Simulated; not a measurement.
This PdPt3Se8 structure is the end of a relaxation. The cell was found from a structure generator's guess, not taken from experiment.

Level of theory: DFT PBE, scalar-relativistic, plane waves, PAW. Cutoff 420 eV, Γ-centred mesh, Gaussian smearing, no spin polarisation.

```
CELL_PARAMETERS angstrom
5.75116 0.00000 0.00000
0.00312 5.91377 0.00000
0.03738 0.05891 9.33329
ATOMIC_POSITIONS crystal
Pd 0.50000 0.50000 0.00000
Pt 0.00000 0.00000 0.00000
Pt 0.50000 0.00000 0.50000
Pt 0.00000 0.50000 0.50000
Se 0.88650 0.12101 0.58004
Se 0.61264 0.87922 0.07952
Se 0.38746 0.37894 0.42000
Se 0.11080 0.62231 0.91980
Se 0.11350 0.87899 0.41996
Se 0.38737 0.12078 0.92048
Se 0.61254 0.62106 0.58000
Se 0.88920 0.37769 0.08020
```

The zero of energy is the elements' standard structures at the same level; no fitted shifts are applied.

(1) What space group does it have?

(2) What is its formation energy per atom?

(3) Is it a metal?

Answers

(1) P-1 (No. 2). Conventional cell: a = 5.751 Å, b = 5.914 Å, c = 9.334 Å, α = 89.6°, β = 89.8°, γ = 90.0°. Pd is surrounded by 4 Se at 2.45–2.47 Å; Pt on its first site is surrounded by 4 Se at 2.44–2.45 Å; Pt on its second site is surrounded by 4 Se at 2.45–2.46 Å; Se on its first site is surrounded by 2 Pt at 2.45–2.46 Å and 1 Se at 2.45 Å; 4 more sites not described.

(2) −0.296 eV/atom. Whether it is stable depends on the other phases of the system, which aren't compared here.

(3) No, the gap on the 6×6×4 mesh is 1.08 eV.

The last run used a 6×6×4 mesh (in the run's order of axes) for its 12-atom cell and Gaussian smearing of 0.02 eV. Weakly bound directions are ill-defined at this level, which has no dispersion term. Spin–orbit coupling, which can matter for Pt, is left out. Kohn–Sham gaps at this level usually fall short of measured ones. The reference form of Se is held partly by dispersion forces, which this level lacks. Symmetry constrained the relaxation, so the result can be a saddle point.

Wall time of the runs with 12 atoms in the input, where recorded: PBE single point, 5.4 s; PBE cell relaxation, 49 s. They ran on 4 threads of Intel Xeon 6975P-C (Granite Rapids). Launch command: `dft run input.yaml --threads 4 --pin off --max-ram 8192MiB --backend cpu --events-out ev --progress --plain --runs-dir out`. Each time covers all that its run computed. The hosts were shared, and the program was a development build.
